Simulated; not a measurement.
FeBiO₃:
```cif
data_Bi2Fe2O6
_chemical_formula_sum 'Bi2 Fe2 O6'
_space_group_name_H-M_alt 'P 1'
_space_group_IT_number 1
_cell_length_a 5.55179
_cell_length_b 5.55179
_cell_length_c 5.55179
_cell_angle_alpha 117.809
_cell_angle_beta 96.556
_cell_angle_gamma 114.791
loop_
_space_group_symop_operation_xyz
  'x, y, z'
loop_
_atom_site_label
_atom_site_type_symbol
_atom_site_fract_x
_atom_site_fract_y
_atom_site_fract_z
_atom_site_occupancy
Bi1 Bi 0.86386 0.11386 0.75000 1
Fe1 Fe 0.04532 0.54532 0.50000 1
O1 O 0.22705 0.47705 0.75000 1
O2 O 0.73010 0.46055 0.73045 1
O3 O 0.73010 0.99964 0.26955 1
Bi2 Bi 0.36386 0.11386 0.25000 1
Fe2 Fe 0.54532 0.54532 0.00000 1
O4 O 0.72705 0.47705 0.25000 1
O5 O 0.23010 0.46055 0.23045 1
O6 O 0.23010 0.99964 0.76955 1
```
Starting moments (μB, in the order of the atoms Bi Fe O O O Bi Fe O O O): 0.0 3.6 0.0 -0.2 -0.2 0.0 -3.6 0.0 0.2 0.2.

Relaxed with PBEsol.

### Question
Which orbitals make up the states near the band edges at the PBEsol level (PAW)?

### Answer
Top 1 eV of the valence band: Fe 3d 53 %, O 2p 40 %. Bottom 1 eV of the conduction band: Fe 3d 76 %, O 2p 16 %, Bi 6p 6 %. Projections are on Löwdin-orthogonalised atomic valence shells; empty p or d shells of many metals are not among them.

### Question
Tabulate the density of states.

### Answer
States/eV per cell of 10 atoms, in 0.25 eV bins, energy from the valence-band maximum.

```
E (eV)  total  O 2p  Fe 3d  Bi 6p
------  -----  ----  -----  -----
-7.88    0.00  0.00   0.00   0.00
-7.63    0.00  0.00   0.00   0.00
-7.38    0.01  0.01   0.00   0.00
-7.13    0.96  0.70   0.08   0.03
-6.88    4.35  2.83   0.87   0.24
-6.63    4.00  2.51   0.86   0.36
-6.38    3.60  2.25   0.74   0.45
-6.13    8.58  5.45   1.65   1.07
-5.88    9.23  5.78   1.93   1.08
-5.63    6.96  4.11   1.77   0.73
-5.38    6.92  4.09   1.94   0.61
-5.13    7.24  4.33   2.06   0.45
-4.88    7.55  4.50   2.14   0.48
-4.63    7.72  4.83   1.85   0.53
-4.38    5.40  3.56   1.14   0.38
-4.13    5.75  3.69   1.43   0.35
-3.88    8.53  5.88   1.78   0.50
-3.63    8.86  6.09   1.87   0.50
-3.38    7.74  5.28   1.75   0.39
-3.13    8.56  6.12   1.59   0.45
-2.88    9.99  7.04   2.07   0.40
-2.63    5.80  4.00   1.29   0.25
-2.38    5.42  3.79   1.18   0.24
-2.13    8.17  5.57   1.95   0.34
-1.88   10.82  7.16   2.74   0.39
-1.63   11.48  7.00   3.51   0.40
-1.38    4.38  2.80   1.12   0.17
-1.13    1.35  0.49   0.74   0.02
-0.88    2.58  1.01   1.36   0.04
-0.63    2.30  0.93   1.18   0.03
-0.38    5.18  2.05   2.83   0.06
-0.13    4.60  1.91   2.38   0.07
0.12     0.00  0.00   0.00   0.00
0.37     0.00  0.00   0.00   0.00
0.62     0.00  0.00   0.00   0.00
0.87     6.11  0.73   4.92   0.34
1.12    13.55  2.11  10.56   0.61
1.37     4.55  0.95   3.27   0.24
1.62     0.51  0.07   0.14   0.23
1.87     1.68  0.27   0.78   0.42
2.12     4.46  0.91   2.61   0.57
2.37     4.91  1.21   2.43   0.94
2.62     4.53  1.07   1.72   1.33
2.87     5.93  1.56   2.19   1.68
3.12     4.14  0.99   0.74   1.98
3.37     2.62  0.64   0.19   1.50
3.62     3.02  0.78   0.14   1.77
3.87     4.41  1.12   0.13   2.72
4.12     7.69  1.96   0.18   4.83
4.37     4.71  1.22   0.10   2.91
4.62     3.35  0.86   0.04   2.11
4.87     4.48  1.10   0.04   2.97
5.12     4.76  1.13   0.04   3.23
5.37     1.61  0.31   0.01   1.19
5.62     0.66  0.12   0.00   0.49
```

Space group Amm2. The start of the workflow was typed in or built on a structure type; neither database checked (COD, Materials Project) lists it. It is not the phase usual at ambient conditions (space group No. 161). The PBEsol relaxation kept the symmetry of its start, as lowered by the spin order; whether a distortion lowers the energy is not shown. Spin order of the final state: antiferromagnetic, chosen from 5 collinear starts compared on coarse meshes (ties went to the first, and starts can fall back to one state), not a proven ground state. No Hubbard U is applied. Scalar-relativistic: spin–orbit coupling is off unless named, which matters more the heavier the elements.

Potentials: the earlier of the program's two PAW sets. The files were generated under PBE; for other functionals the program regenerates the frozen cores, and for LDA and PBEsol the local potential too.
